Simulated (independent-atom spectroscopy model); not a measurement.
Calculated for a thin film: kinematic factor at the mean atomic weight, Rutherford cross section in the laboratory frame with L'Ecuyer screening, area = atoms × cross section. Energy loss, isotope splitting and nuclear resonances are left out, resolution is ideal, and atoms about as light as the ion give no peak. Conditions: 0.3 MeV ¹H ions, scattering angle 170°.

**Question.** Which composition gives this spectrum?

```tsv
energy (keV)	relative intensity
260.2	9.9
279.3	34.0
292.5	100.0
```

In this model the signal per atom, relative to the largest, is 0.0495 for the peak at 260.2, 0.170 for the peak at 279.3, 1.00 for the peak at 292.5.

A. GdFe₂Si₂
B. Gd₃Fe₂Si₃
C. GdFe₁₀Si₂
D. Gd₂Fe₅Si₈

**Answer.** A. Assignments: 260.2 Si, 279.3 Fe, 292.5 Gd. Intensity over signal per atom gives Si 9.9/0.0495 ≈ 200, Fe 34.0/0.170 ≈ 200, Gd 100.0/1.00 ≈ 100, in the ratio 2 : 2 : 1.
